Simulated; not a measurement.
SiO2:
```cif
data_O8Si4
_chemical_formula_sum 'Si4 O8'
_space_group_name_H-M_alt 'P43212'
_space_group_IT_number 96
_space_group_name_Hall 'P 4nw 2abw'
_cell_length_a 5.02842
_cell_length_b 5.02842
_cell_length_c 7.01050
_cell_angle_alpha 90.000
_cell_angle_beta 90.000
_cell_angle_gamma 90.000
loop_
_atom_site_label
_atom_site_type_symbol
_atom_site_symmetry_multiplicity
_atom_site_Wyckoff_symbol
_atom_site_fract_x
_atom_site_fract_y
_atom_site_fract_z
_atom_site_occupancy
Si1 Si 4 a 0.20197 0.20197 0.00000 1
O1 O 8 b 0.39815 0.26040 0.17830 1
```

This is the PBEsol-relaxed structure.

Question: All from PBEsol (plane waves, PAW), unless another level is named. Give the hole effective mass.

Answer: 1.6, 1.9, 1.9 mₑ (principal values).

Question: What about the formation energy from the elements (no fitted shifts)?

Answer: -2.81 eV/atom.

Question: Next, the HSE06 gap on the PBEsol cell?

Answer: 7.40 eV.

Question: Predict the valence-band maximum.

Answer: at Γ.

Space group P4_32_12. The workflow started from a Materials Project entry (that database holds measured and hypothetical structures alike); the Crystallography Open Database files this formula in space group No. 96, but the cells were not matched. It is not the phase usual at ambient conditions (space group No. 92, 152, 154). The cell was relaxed with PBEsol under the symmetry of its start; whether a distortion lowers the energy is not shown. The references are the lowest solids computed at this level, not always the standard phases (solids in place of the gases).

Potentials: the earlier of the program's two PAW sets. The files were generated under PBE; for other functionals the program regenerates the frozen cores, and for LDA and PBEsol the local potential too.
